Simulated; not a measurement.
Zr2CF2:
```yaml
crystal:
  lattice:
    - [3.30314, 0.00000, 0.00000]
    - [-1.65157, 2.86061, 0.00000]
    - [0.00000, 0.00000, 37.00000]
  atoms:
    - { symbol: F, position: [0.33333, 0.66667, 0.43071] }
    - { symbol: Zr, position: [0.66667, 0.33333, 0.46673] }
    - { symbol: C, position: [0.00000, 0.00000, 0.50000] }
    - { symbol: Zr, position: [0.33333, 0.66667, 0.53327] }
    - { symbol: F, position: [0.66667, 0.33333, 0.56929] }
```
The layer is periodic in x and y and isolated along z.

Relaxed with PBE.

Q: Decompose the optical modes at Γ and say which are infrared and Raman allowed.

A: Point group -3m: 2A1g + 2A2u + 2Eg + 2Eu. Infrared: A2u, Eu. Raman: A1g, Eg.

Q: Assign frequencies (DFPT, the unnamed program at the PBE level (PAW)).

A: Eg 161, Eg 217, Eu 228, A1g 232, A2u 396, A1g 416, A2u 584, Eu 630 cm⁻¹.

Space group P-3m1 (M2XT2 MXene (fcc sites)-type). The layer was typed in or built on a layer type; whether it exists free-standing was not checked. Symmetry was held in the PBE relaxation; whether a distortion lowers the energy is not shown. The run is not spin-polarised. As this level gives no gap, phonon frequencies hold no LO–TO term and depend on the k-mesh and smearing (Fermi–Dirac, 0.1 eV here).

Potentials: the later of the program's two PAW sets.
